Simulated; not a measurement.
Does relaxation matter for the field gradients of InAs with Zr replacing In?

Start: a supercell of InAs (zinc blende type, F-43m) built from a COD entry (the entry's cell lengths or inner coordinates differ somewhat from later room-temperature determinations), with all atoms left at the host's positions.

Space group F-43m (No. 216); a = 18.1080 Å.

```
site  Wyckoff  site symmetry       x       y       z
  Zr       4a           -43m  0.0000  0.0000  0.0000
 In2      48h            ..m  0.1667  0.0000  0.1667
 In5      16e            .3m  0.3333  0.8333  0.1667
 In9      16e            .3m  0.6667  0.6667  0.3333
In15      24f           2.mm  0.5000  0.6667  0.5000
As28      16e            .3m  0.0833  0.9167  0.0833
As29      24g           2.mm  0.2500  0.9167  0.2500
As33      48h            ..m  0.5833  0.7500  0.4167
As41      16e            .3m  0.4167  0.5833  0.4167
As54       4c           -43m  0.7500  0.2500  0.7500
```

One atom of each set is listed; the run and its k-mesh use a cell of 54 atoms with edges of 12.80, 12.80, 12.80 Å.

Level of theory: DFT, PBE, plane waves and PAW, scalar-relativistic, 420 eV cutoff, Γ-centred 2×2×2 k-points, Fermi–Dirac smearing 0.01 eV, cell charge +1.

The largest force at the start is 0.39 eV/Å. Relaxing the ions at fixed cell moves them by 0.025 Å at most (atom 4, In) and 0.015 Å rms.

```csv
site,moved (Å),first shell before,first shell after,V_zz before (10²¹ V/m²),η before
Zr,0.000,4 As at 2.61 Å,4 As at 2.59 Å,0.00,–
In2,0.025,4 As at 2.61 Å,4 As at 2.61–2.65 Å,3.11,0.16
In5,0.012,4 As at 2.61 Å,4 As at 2.61 Å,-0.47,0.00
In9,0.005,4 As at 2.61 Å,4 As at 2.61–2.62 Å,-0.47,0.00
In15,0.009,4 As at 2.61 Å,4 As at 2.61 Å,0.26,0.91
As28,0.021,"1 Zr at 2.61 Å, 3 In at 2.61 Å","1 Zr at 2.59 Å, 3 In at 2.65 Å",-10.72,0.00
As29,0.009,4 In at 2.61 Å,4 In at 2.61 Å,2.14,0.37
As33,0.008,4 In at 2.61 Å,4 In at 2.61–2.62 Å,-0.91,0.06
As41,0.004,4 In at 2.61 Å,4 In at 2.61 Å,0.083,0.00
```

Task: What are V_zz and η after the relaxation?

Result: 

| site | V_zz after | η after | change of V_zz |
| --- | --- | --- | --- |
| Zr | 0.00 | – | 0.00 |
| In2 | 4.13 | 0.17 | +1.02 |
| In5 | -0.84 | 0.00 | -0.37 |
| In9 | -0.59 | 0.00 | -0.12 |
| In15 | 0.44 | 0.99 | +0.18 |
| As28 | -11.46 | 0.00 | -0.74 |
| As29 | 1.88 | 0.39 | -0.26 |
| As33 | -0.66 | 0.29 | +0.25 |
| As41 | 0.21 | 0.00 | +0.12 |

The largest change of V_zz is on In2, from 3.11 to 4.13. In per cent, |V_zz| changes by +33 on In, -12 to +7 on As (all sites that start above 2). Where |V_zz| stays above 0.1, η moves most on As33, from 0.06 to 0.29. Other sites without a gradient aren't listed.

The run isn't spin-polarised, and a state with spin may lie lower. The defect repeats with the cell of 54 atoms, so it feels its images: sites between two images don't show the values beside a lone defect, and zeros or small values of η there can come from the images' arrangement. A uniform background compensates the cell's charge. The defect cell has no gap above 0.1 eV on its mesh, so the values can hang on the smearing and the k-mesh. Without spin–orbit coupling (the program notes it for In and Zr) the gradients can shift by some per cent, and by up to a factor of two, as the program warns.
Before: The neighbours have not yet relaxed around the defect (largest force 0.39 eV/Å), so a real crystal will differ.
After: The relaxation keeps the site symmetry -43m of the start, so the impurity can't leave its site; a distortion that would localise the partly filled state isn't explored.

Run times: of two timed runs behind this (inputs of 54 atoms), the shorter took 1.7 min of wall time and the longer 3.9 min, on 4 threads of Arm Neoverse V1. Launch command: `dft run input.yaml --threads 4 --pin off --max-ram 8192MiB --backend cpu --events-out ev --progress --plain --runs-dir out`. The machines were shared, and the program was a development build.
